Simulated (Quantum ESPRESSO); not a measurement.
Field gradients of Ba3SrO4 from the PAW reconstruction of the field gradient on a scalar-relativistic PBE ground state (a modified build of Quantum ESPRESSO, JTH datasets). The input of pw.x:

```
&CONTROL
  calculation = 'scf'
  prefix = 'x'
  pseudo_dir = './pseudo'
  outdir = './out'
  tprnfor = .true.
/
&SYSTEM
  ibrav = 0
  nat = 8
  ntyp = 3
  ecutwfc = 45
  ecutrho = 180
  occupations = 'fixed'
  nbnd = 36
/
&ELECTRONS
  conv_thr = 1e-11
/
ATOMIC_SPECIES
Ba 137.327 Ba.GGA_PBE-JTH.UPF
Sr 87.620 Sr.GGA_PBE-JTH.UPF
O 15.999 O.GGA_PBE-JTH.UPF
CELL_PARAMETERS angstrom
    5.532470000000     0.000000000000     0.000000000000
    0.000000000000     5.532470000000     0.000000000000
    0.000000000000     0.000000000000     5.532470000000
ATOMIC_POSITIONS crystal
Ba     0.000000000000     0.000000000000     0.500000000000
Ba     0.500000000000     0.000000000000     0.000000000000
Ba     0.000000000000     0.500000000000     0.000000000000
Sr     0.500000000000     0.500000000000     0.500000000000
O      0.000000000000     0.000000000000     0.000000000000
O      0.500000000000     0.500000000000     0.000000000000
O      0.000000000000     0.500000000000     0.500000000000
O      0.500000000000     0.000000000000     0.500000000000
K_POINTS automatic
4 4 4 0 0 0
```
The cell comes from the Materials Project (a computed structure). It is Ba3SrO4 in Pm-3m; whether this form has been observed was not checked. Stability against distortions was not tested.

Vzz is the sum of three terms, each taken along its main axis: the smooth valence density, the ions (nucleus and frozen core) with the augmentation charges of all other spheres, and the all-electron minus smooth density in the atom's own sphere. The split hangs on the datasets.  Cores are frozen. Against all-electron runs on small test molecules, this scheme's |Vzz| missed by −2 to +6 % on O. Ba had no test against all-electron runs. Spin–orbit coupling is left out, a limit on Ba.

```json
[
 {"site": "Ba (atoms 1, 2, 3)", "smooth valence density": "-0.016", "ions and other spheres": "0.016", "own sphere": "___", "Vzz (a.u.)": "___"},
 {"site": "O2 (atoms 6, 7, 8)", "smooth valence density": "0.120", "ions and other spheres": "-0.055", "own sphere": "___", "Vzz (a.u.)": "___"}
]
```

### Question
What belongs in the gaps?

### Answer

- Ba (atoms 1, 2, 3), own sphere: -0.029
- Ba (atoms 1, 2, 3), Vzz (a.u.): -0.029
- O2 (atoms 6, 7, 8), own sphere: 0.226
- O2 (atoms 6, 7, 8), Vzz (a.u.): 0.291
